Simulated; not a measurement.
Given:

MgO:
```
MgO
1.0
    3.01858     0.00000     0.00000
    0.00000     3.01858     0.00000
    0.00000     0.00000     5.42963
Mg O
2 2
Direct
  0.00000   0.50000   0.00000
  0.50000   0.00000   0.50000
  0.00000   0.00000   0.25000
  0.00000   0.00000   0.75000
```

This is the PBE-relaxed structure.

Question: All from plane-wave PAW PBE, unless another level is named. Predict the Bader charges.

Answer: Mg +1.68, O -1.68 e.

Question: What about the static dielectric constant ε0 (ions relaxed, cell fixed)?

Answer: 12.2 (xx = yy), 7.20 (zz).

Question: What about the electronic dielectric constant ε∞ (DFPT)?

Answer: 3.98 (xx = yy), 3.66 (zz).

Question: And the Born charges (a third of the trace)?

Answer: Mg +1.94, O -1.94 e.

Space group P4_2/mmc. A made-up cell: these elements were put on the sites of a structure type; neither database checked (COD, Materials Project) lists it. It is not the phase usual at ambient conditions (space group No. 225). Symmetry was held in the PBE relaxation. At this level the phase is dynamically unstable (imaginary phonons).

Potentials: the later of the program's two PAW sets.
